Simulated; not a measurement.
LuBi2ClO4: settings compared

Launch command:

```bash
dft run input.yaml --threads 1 --pin off --max-ram 2560MiB --backend cpu --events-out ev --progress --plain --runs-dir out
```

The input file (plane waves):

```yaml
crystal:
  lattice:
    - [3.82851, 0.0, 0.0]
    - [0.0, 3.82851, 0.0]
    - [0.0, 0.0, 8.857149]
  atoms:
    - { symbol: Cl, position: [0.0, 0.0, 0.5] }
    - { symbol: Bi, position: [0.5, 0.5, 0.7197] }
    - { symbol: Bi, position: [0.5, 0.5, 0.2803] }
    - { symbol: O, position: [0.5, 0.0, 0.849] }
    - { symbol: O, position: [0.0, 0.5, 0.849] }
    - { symbol: O, position: [0.5, 0.0, 0.151] }
    - { symbol: O, position: [0.0, 0.5, 0.151] }
    - { symbol: Lu, position: [0.0, 0.0, 0.0] }
  symmetry: { tolerance: 0.0003 }
kpoints:
  mp_grid: { grid: [5, 5, 2], shift: [0, 0, 0] }
magnetization:
  spin_polarized: false
scf:
  occupations: { method: gaussian, width: 0.017 }
hamiltonian:
  pseudopotentials: { kind: paw }
  xc: r2scan
basis:
  ecutwfc: 500
output:
  forces: true
  stress: true
  eigenvalues: true
```

Origin of the cell: a known structure type with other elements, at an estimated volume, so it need not be a known compound.

Output of this run (shortened):

```
Pseudopotentials: kind: paw
Pseudopotential: Cl, paw, valence charge 7, recommended cutoff 500 eV (meta_gga), Cl.paw
Pseudopotential: Bi, paw, valence charge 15, recommended cutoff 500 eV (meta_gga), Bi.paw
Pseudopotential: O, paw, valence charge 6, recommended cutoff 500 eV (meta_gga), O.paw
Pseudopotential: Lu, paw, valence charge 25, recommended cutoff 500 eV (meta_gga), Lu.paw
Functional definition: r2SCAN
  exchange = r2scan_x(k0 = k0, k1 = k1, a1 = a1)
  correlation = r2scan_c
Crystal: 8 atoms, lattice volume = 129.824 Å³
Basis set: ecut = 500 eV, 3265 PW (Γ), exchange–correlation on 120×120×288 points (64 copies of the dense FFT grid, shifted against one another)
Bands: 52, of which v1, the nominal top of the filled ones, is band 43 counted from 1 (42 counted from 0)
[… 15 lines left out …]
Initial density: superposition of atomic densities (neutral atoms: chi_scale 0, normalization atom), corrected by the library's trained network
Functional: x = r2scan, c = r2scan; τ floored in thin density (d = 2e-4 eV/Å³)
SCF iter   1: F=—  HF=-42930.816284 eV  Δρ=8.37e-3  dr2=8.23e-2  dr2_τ=2.63e-1
SCF iter   2: F=—  HF=-42930.949168 eV  Δρ=5.17e-3  dr2=1.98e-2  dr2_τ=4.37e-3  defer=20
SCF iter   3: F=—  HF=-42930.939923 eV  Δρ=3.31e-3  dr2=7.45e-3  dr2_τ=7.06e-4  defer=8
SCF iter   4: F=—  HF=-42930.940161 eV  Δρ=1.03e-3  dr2=1.19e-3  dr2_τ=1.12e-4  defer=17
SCF iter   5: F=—  HF=-42930.940181 eV  Δρ=2.30e-4  dr2=5.10e-5  dr2_τ=5.69e-6  defer=11
SCF iter   6: F=—  HF=-42930.940147 eV  Δρ=1.47e-4  dr2=3.14e-5  dr2_τ=1.88e-6  defer=11
SCF iter   7: F=—  HF=-42930.940142 eV  Δρ=4.54e-5  dr2=3.10e-6  dr2_τ=6.85e-8  defer=11
SCF iter   8: F=-42930.940141 eV  HF=-42930.940141 eV  Δρ=3.28e-6  dr2=1.66e-8  dr2_τ=2.52e-9
SCF 1 converged in 8 iterations: F = -42930.940141 eV  dr2 = 1.66e-8
SCF converged after 8 iterations
Free energy (F): -42930.940141 eV
Harris-Foulkes:  -42930.940141 eV  (|F-HF|=2.95e-9)
Internal energy: -42930.940141 eV  (E = F + TS)
E sigma→0 (E₀):  -42930.940141 eV
Fermi energy:    10.491547 eV
--- Per-component energies (eV) ---
  E_band       = -197.171814
  E_kinetic    = 1888.425606
  E_local      = -14232.040653  (includes V_loc(G=0)·N_el)
  E_nonlocal   = 1921.380712
  E_hartree    = 5847.040437
  E_xc         = -897.418240
  E_vxc        = -1165.740718  (∫ρ·V_xc dr)
  E_paw        = -30069.170940  (= ΣΔE_a)
  E_vpaw       = -374.163842  (= ΣTr[D̂ρ^β])
  E_aug_tail   = 0.004262  (compensation charges beyond the density's cutoff)
  E_vtau       = 70.880303  (kinetic-family band-sum trace: ∫τ·v_τ [+ j·A + Jᵃ·Aᵃ] dr)
  E_ewald      = -7391.325774
  E_core_change = 2.164447  (= ΣΔE_core)
  E_smearing   = -0.000000  (= −TS)
  Σ components = -42930.940141   (vs F -42930.940141, Δ=0.00e0)
--- Forces (eV/Å), atoms counted from 1 ---
  atom   1  Cl    -0.000000     0.000000     0.000000
  atom   2  Bi    -0.000000     0.000000     0.557892
  atom   3  Bi     0.000000     0.000000    -0.557892
  atom   4  O      0.000000     0.000000    -0.261472
  atom   5  O      0.000000     0.000000    -0.261472
  atom   6  O      0.000000     0.000000     0.261472
  atom   7  O     -0.000000     0.000000     0.261472
  atom   8  Lu    -0.000000     0.000000     0.000000
  max |Σ_I F_I| component: 0.0 eV/Å
--- Stress (GPa, compression-positive) ---
       -0.297250       0.000000      -0.000000
        0.000000      -0.297250      -0.000000
       -0.000000      -0.000000      -0.094799
  P = ⅓ Tr σ = -0.2298 GPa (-2.298 kbar)
```

The same input was run again with these changes:

1. `scf.occupations.method` gaussian → methfessel_paxton; `scf.occupations.width` 0.017 → 0.005
2. `basis.xc_grid` default → 4; `hamiltonian.dispersion` default → d4
3. `scf.n_extra_bands` default → 8; `hamiltonian.xc` r2scan → pbesol
4. `scf.initial_density.chi_scale` default → 0.0; `basis.xc_grid` default → 3

| run | end | SCF iterations | P (GPa) | max force component (eV/Å) | moment (μB) | ΔE(σ→0) (meV/atom) |
| --- | --- | --- | --- | --- | --- | --- |
| base | converged | 8 | -0.23 | 0.558 | – | 0 |
| 1 | converged | 8 | -0.23 | 0.558 | – | 0.00 |
| 2 | converged | 8 | -1.20 | 0.575 | – | – |
| 3 | converged | 8 | -1.42 | 0.304 | – | – |
| 4 | converged | 10 | -0.23 | 0.558 | – | 0.00 |

Energies are compared only where functional, datasets, charge and starting cell are the same.

Caveats of the base run: no spin-orbit coupling, though heavy elements are present.

The base run took 17 s on 1 thread of Arm Neoverse V1, with other jobs on the host, peak memory 0.71 GiB, from the program's own first density.
